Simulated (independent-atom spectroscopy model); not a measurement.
Calculated thin-foil intensities (RBEB ionisation, xraylib yields and rates) for an ideal detector. Only a fixed set of main lines is modelled (Kα, Kβ; from Sc Lℓ, Lη, Lα, Lβ1-4,6,15, Lγ1-3; from Gd Mα and Mβ, which are rough), and Siegbahn partners within 80 eV are merged at their weighted mean. Lines under 0.5 % are left out. Conditions: 200 keV beam, spectrum up to 20 keV.

Question: Which composition gives this spectrum?

| energy (keV) | relative intensity |
| --- | --- |
| 0.811 | 2.0 |
| 0.929 | 32.1 |
| 0.949 | 8.3 |
| 1.022 | 1.6 |
| 1.293 | 4.3 |
| 1.339 | 1.6 |
| 1.481 | 100.0 |
| 1.523 | 0.50 |
| 1.526 | 43.0 |
| 1.598 | 5.8 |
| 3.795 | 2.3 |
| 4.142 | 0.74 |
| 4.285 | 59.6 |
| 4.620 | 26.6 |
| 4.690 | 10.6 |
| 4.781 | 0.51 |
| 4.935 | 9.1 |
| 5.281 | 4.1 |
| 5.549 | 2.4 |
| 8.041 | 30.7 |
| 8.905 | 4.1 |
| 11.908 | 70.2 |
| 13.290 | 10.7 |
| 13.469 | 0.81 |

In this model the signal per atom, relative to the largest, is 0.964 for the peak at 0.929, 1.00 for the peak at 1.481, 0.894 for the peak at 4.285.

A. CsCuBr₃
B. CsCu₂Br₃
C. Cs₂CuBr₃
D. Cs₂Cu₂Br₃

Answer: C. Assignments: 0.811 Cu Lℓ, 0.929 Cu Lα1,2, 0.949 Cu Lβ1, 1.022 Cu Lβ3,4, 1.293 Br Lℓ, 1.339 Br Lη, 1.481 Br Lα1,2, 1.523 Br Lβ6, 1.526 Br Lβ1, 1.598 Br Lβ3,4, 3.795 Cs Lℓ, 4.142 Cs Lη, 4.285 Cs Lα1,2, 4.620 Cs Lβ1, 4.690 Cs Lβ3,4, 4.781 Cs Lβ6, 4.935 Cs Lβ2,15, 5.281 Cs Lγ1, 5.549 Cs Lγ2,3, 8.041 Cu Kα1,2, 8.905 Cu Kβ1,3, 11.908 Br Kα1,2, 13.290 Br Kβ1,3, 13.469 Br Kβ2. Intensity over signal per atom gives Cu 32.1/0.964 ≈ 33, Br 100.0/1.00 ≈ 100, Cs 59.6/0.894 ≈ 67, in the ratio 1 : 3 : 2.
